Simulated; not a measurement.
The computed numbers are results of PBEsol, scalar-relativistic (collinear spin) in a plane-wave PAW code at 600 eV, Γ-centred 8×8×8 mesh, 0.05 eV Gaussian smearing. The datasets are the program's generated set soft_2.

A crystal of composition XNiGe, relaxed at this level of theory, gives this pattern between 10° and 80°.

Cu Kα1 powder pattern (kinematic, no thermal factors).
```csv
2θ (°),relative intensity
19.82,3
24.78,24
31.93,100
40.27,14
43.64,33
47.86,9
48.36,3
50.83,4
55.08,22
60.87,25
66.76,4
68.00,12
69.19,3
72.78,20
```

**Question.** Which lattice and cell does the pattern come from?

**Answer.** Hexagonal, space group P-6m2 (No. 187), a = 4.145 Å, b = 4.145 Å, c = 4.475 Å, α = 90.00°, β = 90.00°, γ = 120.00°. The line positions fix the lattice at most, not the space group, and lines under 1 % of the strongest aren't listed; this is the group of the computed cell.

The calculation on XNiGe, where X is one element, gave:

| Quantity | Value |
| --- | --- |
| Band gap | zero (metallic) |
| Density of states at the Fermi level | about 0.9 states/(eV·atom) |
| Magnetic state | non-magnetic (the starting moments died out) |
| Site spin moments | none |
| f electrons (orthogonalised atomic orbitals) | X 0.49 |
| Formation energy from the elements (0 K, uncorrected) | -0.65 eV/atom |
| Bulk modulus (Birch–Murnaghan) | 86 GPa |
| Pressure derivative B0′ | 3.9 |

Sites: X on 1a, Ni on 1f, Ge on 1d.

**Question.** Which element is X?
A. Th
B. Ac
C. Ra
D. Pa

**Answer.** B. X is Ac, so the compound is AcNiGe.

The start was a prototype's sites filled with these elements, not a measured cell.

Spin–orbit coupling, which matters for such heavy elements, is left out. The starting moments died out; a magnetic state reached from other starts isn't excluded.

Time and hardware: 4 of the runs behind this (PBEsol fixed-volume relaxation; inputs of 3 atoms) took 20 to 23 s of wall time each, on 4 threads of Intel Xeon 6975P-C (Granite Rapids). Launch command: `dft run input.yaml --threads 4 --pin off --max-ram 4096MiB --backend cpu --events-out ev --progress --plain --runs-dir out`. The hosts were shared, and the program was a development build.
